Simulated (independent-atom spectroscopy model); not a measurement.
**K₃NbHOF₇: calculated X-ray and electron spectroscopy data**

Density 2.682 g/cm³ (from a DFT-relaxed cell); formula mass 360 g/mol; mass fractions K 32.6 %, Nb 25.8 %, H 0.3 %, O 4.4 %, F 36.9 %.

**Core-loss edges.** Calculated core-loss signals from Born partial cross sections, each subshell integrated from its own tabulated edge; fine structure, white lines and giant resonances are missing. Listed are K, p, d and f edges from 35 to 3200 eV; where a pair is split by more than 0.35 of the window only the lower edge is given, and overlap of windows is ignored.

Conditions: 200 keV beam, collection semi-angle 50 mrad, window 100 eV.

```tsv
edge (eV)	assignment	relative intensity	cross section (b)
202	Nb M4,5	52.1	37800
295	K L2,3	100.0	24100
361	Nb M2,3	7.2	5200
532	O K	2.9	2100
685	F K	12.3	1280
2371	Nb L3	0.24	171
```

**Electron mean free paths.** Computed with TPP-2M (inelastic) and free-atom Dirac partial waves (elastic, transport); the effective attenuation length for overlayers is L = λ(1 − 0.738 ω) with albedo ω = λ/(λ + λ_tr). The TPP-2M gap parameter is set to 0, which shortens the paths if the solid is an insulator. Both formulas are extrapolated above 2 keV.

TPP-2M valence count per formula unit: 64; free-electron plasmon energy 19.9 eV.

```
energy (eV)  inelastic λ (nm)  elastic (nm)  transport (nm)  albedo  attenuation length (nm)
        200             0.746         0.669            1.80   0.293                    0.585
        500              1.36          1.15            5.31   0.204                     1.15
       1000              2.28          1.78            13.6   0.144                     2.04
       1400              2.97          2.23            22.1   0.118                     2.71
       1740              3.53          2.59            30.6   0.104                     3.26
       3000              5.50          3.83            70.4   0.073                     5.21
       3610              6.41          4.42            94.5   0.064                     6.11
       5000              8.42          5.66             159   0.050                     8.11
```

**X-ray fluorescence.** Simulated primary fluorescence of a thick homogeneous sample (Sherman equation, xraylib cascade cross sections); no secondary enhancement or detector response. Only a fixed set of main lines is modelled (Kα, Kβ; from Sc Lℓ, Lη, Lα, Lβ1-4,6,15, Lγ1-3; from Gd Mα and Mβ, which are rough), and Siegbahn partners within 80 eV are merged at their weighted mean. Lines under 1 keV or 0.3 % are left out.

Conditions: 20.216 keV photons, incidence 90°, take-off 30° from the surface.

```
energy (keV)  assignment  relative intensity  depth (μm)
      16.521      Nb Kα2                51.9          78
      16.615      Nb Kα1               100.0          79
      18.617    Nb Kβ1,3                29.4          91
      18.952      Nb Kβ2                 4.4          93
```

The depth is the 1/e sampling depth of each line in this geometry.

**Photoelectron survey.** Peak areas are calculated for a homogeneous solid (computed cross sections, dipole angular factors, TPP-2M paths, tabulated binding energies of the elements, no chemical shifts). The TPP-2M gap parameter is set to 0, which shortens the paths if the solid is an insulator. At this photon energy non-dipole terms are ignored and TPP-2M is extrapolated. Listed are full shells bound by more than 14 eV, with kinetic energy above 150 eV and area above 1 % of the strongest (a doublet is listed only if both partners pass the cuts on binding and kinetic energy, and then whole if its stronger partner passes 1 %); Auger lines and the 2s levels of N, O and F are left out, and shallow levels are bands in real solids.

Conditions: photon energy 5414.7 eV, 54.7° between source and analyser.

```
binding energy (eV)  assignment  relative intensity
               30.8    Nb 4p3/2                 1.5
               32.6    Nb 4p1/2                0.86
               34.8        K 3s                 1.9
               56.4       Nb 4s                 1.5
              202.3    Nb 3d5/2                 2.4
              205.0    Nb 3d3/2                 1.7
              294.6     K 2p3/2                 5.0
              297.3     K 2p1/2                 2.6
              360.6    Nb 3p3/2                10.8
              376.1    Nb 3p1/2                 5.9
              378.6        K 2s                15.2
              466.6       Nb 3s                 8.3
              532.0        O 1s                 2.8
              685.4        F 1s                31.3
             2371.0    Nb 2p3/2                51.2
             2465.0    Nb 2p1/2                27.6
             2698.0       Nb 2s                27.1
             3608.4        K 1s               100.0
```
